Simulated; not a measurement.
## How far is this B3Ru2 from the hull?

These are results of an electronic-structure code, DFT PBE, scalar-relativistic, plane waves, PAW, not measurements. Settings: cutoff 420 eV, Γ-centred meshes spaced at most about 0.3 Å⁻¹, and about 0.25 Å⁻¹ or finer for metals (2π included), Gaussian smearing. No spin polarisation.

Energies over the elements count from the elements' standard structures at the same level, with no fitted energy shifts.

All energies are static (0 K, no zero-point motion).

The competitors are the elements and 4 reference phases of this chemical system (from databases or known types: B2Ru, B3Ru2, B3Ru7, B8Ru11), relaxed at the same level; other known phases may be missing.

The candidate was reached from: random cell.

```yaml
crystal:
  lattice:
    - [0.00000, 3.05266, 3.15324]
    - [2.87862, 0.00000, 3.15324]
    - [2.87862, 3.05266, 0.00000]
  atoms:
    - { symbol: B, position: [0.00000, 0.50000, 0.50000] }
    - { symbol: B, position: [0.50000, 0.00000, 0.00000] }
    - { symbol: B, position: [0.50000, 0.50000, 0.50000] }
    - { symbol: Ru, position: [0.50000, 0.50000, 0.00000] }
    - { symbol: Ru, position: [0.00000, 0.00000, 0.50000] }
```

**Question.** Where does it stand against these competitors?

**Answer.** Not the lowest form: another structure of the same formula lies lower. Its formation energy is 0.353 eV/atom. The lowest competing phase at this composition is this:

```json
{"phase": "B3Ru2", "space group": "P6_3/mmc (No. 194)", "source": "COD", "share of atoms": "1.0000", "ΔE_f (eV/atom)": "-0.330"}
```

The candidate lies 0.68 eV/atom above this phase. The candidate matches no cell in the subsets of the Crystallography Open Database and the Materials Project at hand. The margin is far too high for a likely synthesis.
